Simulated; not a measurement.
**BiSbPt2: distorted cells**

Theory: DFT PBE, scalar-relativistic, plane waves, PAW.

Settings: cutoff 420 eV, Γ-centred mesh 12×12×8 on the computed 4-atom cell, Gaussian smearing of 0.10 eV; no spin polarisation.

Reference cell:

```
CELL_PARAMETERS angstrom
4.27592 0.00000 0.00000
-2.13796 3.70306 0.00000
0.00000 0.00000 5.55270
ATOMIC_POSITIONS crystal
Sb 0.33333 0.66667 0.50000
Bi 0.00000 0.00000 0.00000
Pt 0.66667 0.33333 0.74502
Pt 0.66667 0.33333 0.25498
```

Each variant moves atoms of this cell by the vectors given, if any (Å), and then applies a symmetric strain (tensor components, Cartesian axes). The reference cell isn't relaxed at this level. Energies are per atom at zero smearing, counted from the lowest variant. Pressure is positive in compression.

1. strain (xx yy zz yz xz xy, %) -5.34 -5.34 3.66 0.00 0.00 0.00; moves: Pt3 (0.000, 0.000, 0.085); Pt4 (0.000, 0.000, -0.085)
2. strain (xx yy zz yz xz xy, %) 3.84 3.84 5.34 0.00 0.00 0.00; moves: Pt3 (0.000, 0.000, 0.141); Pt4 (0.000, 0.000, -0.141)
3. strain (xx yy zz yz xz xy, %) 1.40 1.40 -4.61 0.00 0.00 0.00; moves: Pt3 (0.000, 0.000, -0.085); Pt4 (0.000, 0.000, 0.085)

| result | ΔE (meV/atom) | P (GPa) | largest force (eV/Å) |
| --- | --- | --- | --- |
| A | 29.4 | -7.09 | 1.71 |
| B | 56.4 | 15.41 | 1.89 |
| C | 0.0 | 9.29 | 3.38 |

(1) Which variant gave which result?

Spin–orbit coupling is left out, which can shift energies with elements as heavy as these.

## Answers

(1) A is 2, B is 1, C is 3. The pressure falls as the cell grows: from the smallest volume to the largest the variants are 1, 3, 2.

Timing: 3 timed runs behind this (PBE single point; inputs of 4 atoms) took 29 to 33 s of wall time each, on one thread (processor not recorded). The program was a development build.
